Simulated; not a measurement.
YCo2Ge2 in space group I4/mmm (No. 139; Y on 2a, Co on 4d, Ge on 4e), DFT-r²SCAN with PAW potentials, all energies at zero smearing, with the estimated change up to a 700 eV cutoff added, with one set of potentials and settings (totals compare only within such a set). Cell of 5 atoms (1 Y, 2 Co, 2 Ge): -22731.434 eV.

| element | reference phase | E (eV/atom) |
|---|---|---|
| Y | P6_3/mmc, 2 atoms in the cell | -3859.7274 |
| Co | Fm-3m, 1 atoms in the cell, spin-polarised | -5131.5563 |
| Ge | Fd-3m, 2 atoms in the cell | -4302.9121 |

Formation energy per atom, worked out: (-22731.434 − 1×(-3859.7274) − 2×(-5131.5563) − 2×(-4302.9121))/5 = -0.554 eV/atom (-53 kJ per mol of atoms), at 0 K, without zero-point energy or fitted corrections.

The workflow started from a Materials Project entry (that database holds measured and hypothetical structures alike); the Crystallography Open Database copy checked does not list it. Its standing as an ambient phase is unchecked. The cell was relaxed with r²SCAN under the symmetry of its start; its stability against distortions is not shown here. No spin polarisation was allowed. The references are the lowest solids computed at this level, not always the standard phases.

Potentials: the earlier of the program's two PAW sets.
